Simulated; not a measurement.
Here is the system:

PbIBr:
```cif
data_Br4I4Pb4
_chemical_formula_sum 'Pb4 I4 Br4'
_space_group_name_H-M_alt 'P 1'
_space_group_IT_number 1
_cell_length_a 8.76980
_cell_length_b 4.45849
_cell_length_c 10.62514
_cell_angle_alpha 90.000
_cell_angle_beta 90.000
_cell_angle_gamma 90.000
loop_
_space_group_symop_operation_xyz
  'x, y, z'
loop_
_atom_site_label
_atom_site_type_symbol
_atom_site_fract_x
_atom_site_fract_y
_atom_site_fract_z
_atom_site_occupancy
Pb1 Pb 0.15386 0.75000 0.84457 1
Pb2 Pb 0.84614 0.25000 0.15543 1
Pb3 Pb 0.34614 0.25000 0.34457 1
Pb4 Pb 0.65386 0.75000 0.65543 1
I1 I 0.99702 0.25000 0.67232 1
I2 I 0.00298 0.75000 0.32768 1
I3 I 0.50298 0.75000 0.17232 1
I4 I 0.49702 0.25000 0.82768 1
Br1 Br 0.34201 0.75000 0.55171 1
Br2 Br 0.65799 0.25000 0.44829 1
Br3 Br 0.15799 0.25000 0.05171 1
Br4 Br 0.84201 0.75000 0.94829 1
```

This is the r²SCAN+D4-relaxed structure.

Q: All from r²SCAN+D4 in a plane-wave PAW code, unless another level is named. Predict the Bader charges.

A: Pb +1.14, I -0.52, Br -0.62 e.

Space group Pnma. The first step of the workflow began from a Materials Project structure, measured or hypothetical; the Crystallography Open Database copy checked does not list it. Its standing as an ambient phase is unchecked. The r²SCAN+D4 relaxation kept the symmetry of its start; its stability against distortions is not shown here. Scalar-relativistic: spin–orbit coupling is off unless named, which matters more the heavier the elements.

Potentials: the later of the program's two PAW sets.
